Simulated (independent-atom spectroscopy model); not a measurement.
Simulated ion backscattering from a thin film (Rutherford cross sections with L'Ecuyer screening, mean atomic weights, no energy loss or resonances); ideal resolution, and atoms about as light as the ion give no peak. Conditions: 1.5 MeV ⁴He ions, scattering angle 170°.

Task: Which composition gives this spectrum?

| energy (keV) | relative intensity |
| --- | --- |
| 1145 | 31.7 |
| 1364 | 100.0 |

In this model the signal per atom, relative to the largest, is 0.158 for the peak at 1145, 1.00 for the peak at 1364.

A. Er₂Co₇
B. ErCo₂
C. Er₄Co₃
D. ErCo₃

Result: B. Assignments: 1145 Co, 1364 Er. Intensity over signal per atom gives Co 31.7/0.158 ≈ 200, Er 100.0/1.00 ≈ 100, in the ratio 2 : 1.
